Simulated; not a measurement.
CrCuO2:
```xyz
4
Lattice="1.4912 0.8609 5.6683 -1.4912 0.8609 5.6683 0.0000 -1.7218 5.6683" Properties=species:S:1:pos:R:3 pbc="T T T"
Cu     0.0000     0.0000     0.0000
Cr     0.0000     0.0000     8.5024
O      0.0000     0.0000     1.8364
O      0.0000     0.0000    15.1683
```
The run is spin-polarised; directions of the spins, atom by atom: 0 ↑ 0 0.

Relaxed with r²SCAN.

Q: Give the Bader charges and basin volumes of the independent atoms, DFT-r²SCAN with PAW potentials.

A: 

```csv
atom,Bader charge (e),Bader volume (Å³)
Cu1,+0.59,14.2
Cr2,+1.83,7.7
O3,-1.21,10.9
```

Space group R-3m. The cell was relaxed with r²SCAN under the symmetry of its start. Magnetic state: ferromagnetic, chosen from 4 collinear starts compared on coarse meshes (ties went to the first, and starts can fall back to one state), not a proven ground state. Other orbital occupations within this spin state were not tried. No Hubbard U is applied.

Potentials: the later of the program's two PAW sets.
